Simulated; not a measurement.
BrSi:
```yaml
crystal:
  lattice:
    - [3.92130, 0.00000, 0.00000]
    - [-1.96065, 3.39595, 0.00000]
    - [0.00000, 0.00000, 37.00000]
  atoms:
    - { symbol: Si, position: [0.33333, 0.66667, 0.49033] }
    - { symbol: Si, position: [0.66667, 0.33333, 0.50967] }
    - { symbol: Br, position: [0.33333, 0.66667, 0.43005] }
    - { symbol: Br, position: [0.66667, 0.33333, 0.56995] }
```
Free-standing layer in the xy plane with vacuum along z and no interaction between images.

Relaxed with r²SCAN+D4. Special points in fractions of this cell's reciprocal vectors: Γ (0.000, 0.000, 0.000); M (0.500, 0.000, 0.000); K (0.333, 0.333, 0.000).

Q: List the band energies nearest the valence-band maximum at these points for r²SCAN+D4 with spin–orbit coupling (plane waves, PAW).

A: In eV from the valence-band maximum; about four levels below and three above (degenerate sets whole), none deeper than 8.9 eV; points with the same levels are listed once.

| k | below | above |
|---|---|---|
| Γ | -0.16 -0.16 0.00 0.00 | 1.42 1.42 3.17 3.17 |
| M | -2.15 -2.15 -0.92 -0.92 | 1.62 1.62 3.43 3.43 |
| K | -2.48 -2.48 -2.03 -2.03 | 3.88 3.88 3.90 3.90 |

Space group P-3m1 (capped honeycomb (chair)-type). The layer was typed in or built on a layer type; whether it exists free-standing was not checked. The cell was relaxed with r²SCAN+D4 under the symmetry of its start; whether a distortion lowers the energy is not shown.

Potentials: the later of the program's two PAW sets.
